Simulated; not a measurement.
AgBr:
```
CELL_PARAMETERS angstrom
      0.00000     2.89240     2.89240
      2.89240     0.00000     2.89240
      2.89240     2.89240     0.00000
ATOMIC_POSITIONS crystal
  Ag 0.50000 0.50000 0.50000
  Br 0.00000 0.00000 0.00000
```

x, y and z are the axes in which the lattice vectors are written.

### Question
Give the high-frequency dielectric tensor and the Born effective charge tensors of the independent atoms from DFPT, r²SCAN in a plane-wave PAW code.

### Answer

ε∞:
```
5.23  0.00  0.00
0.00  5.23  0.00
0.00  0.00  5.23
```
Z* of atom 1 (Ag), rows: field, columns: displacement, in e:
```
1.48  0.00  0.00
0.00  1.48  0.00
0.00  0.00  1.48
```
Z* of atom 2 (Br), rows: field, columns: displacement, in e:
```
-1.48   0.00   0.00
 0.00  -1.48   0.00
 0.00   0.00  -1.48
```

Static charges for comparison (Bader): Ag1 +0.54, Br2 -0.54 e. Born charges measure polarisation by displacement and can exceed these by far.

Space group Fm-3m (rock salt). Symmetry was held in the r²SCAN relaxation; phonons on a q-mesh show no instability. The run is not spin-polarised. Scalar-relativistic: spin–orbit coupling is off unless named, which matters more the heavier the elements.

Potentials: the later of the program's two PAW sets.
